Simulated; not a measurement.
MgO:
```cif
data_Mg2O2
_chemical_formula_sum 'Mg2 O2'
_space_group_name_H-M_alt 'P63/mmc'
_space_group_IT_number 194
_space_group_name_Hall '-P 6c 2c'
_cell_length_a 3.45109
_cell_length_b 3.45109
_cell_length_c 4.13767
_cell_angle_alpha 90.000
_cell_angle_beta 90.000
_cell_angle_gamma 120.000
loop_
_atom_site_label
_atom_site_type_symbol
_atom_site_symmetry_multiplicity
_atom_site_Wyckoff_symbol
_atom_site_fract_x
_atom_site_fract_y
_atom_site_fract_z
_atom_site_occupancy
Mg1 Mg 2 c 0.33333 0.66667 0.25000 1
O1 O 2 d 0.66667 0.33333 0.25000 1
```

Relaxed at zero pressure with LDA in a plane-wave PAW code.

The volume is raised by 9 % and shape and atoms relax at that volume. What pressure results, and how do the axes share the change?

-10.2 GPa; a 3.1 %, b 3.1 %, c 2.5 %; the energy rises by 33 meV/atom.

The gap sampled on the k-mesh is 3.49 eV before. And after?

3.07 eV.

Give the new structure.


Space group P6₃/mmc (No. 194); a = 3.559 Å, b = 3.559 Å, c = 4.241 Å, α = 90.00°, β = 90.00°, γ = 120.00°

| atom | site | symmetry | x | y | z |
|---|---|---|---|---|---|
| Mg | 2c | -6m2 | 0.3333 | 0.6667 | 0.2500 |
| O | 2d | -6m2 | 0.6667 | 0.3333 | 0.2500 |

Symmetry fixes the atoms on these sites, so the run could not show whether the stretched crystal would buckle towards wurtzite; no other phase was compared at this pressure.

Space group P6_3/mmc. The workflow started from a Materials Project entry (that database holds measured and hypothetical structures alike); the Crystallography Open Database copy checked does not list it. It is not the phase usual at ambient conditions (space group No. 225). The LDA relaxation kept the symmetry of its start; phonons of the zero-pressure cell on a q-mesh show no instability, which says nothing of the stretched one.

Potentials: the later of the program's two PAW sets.
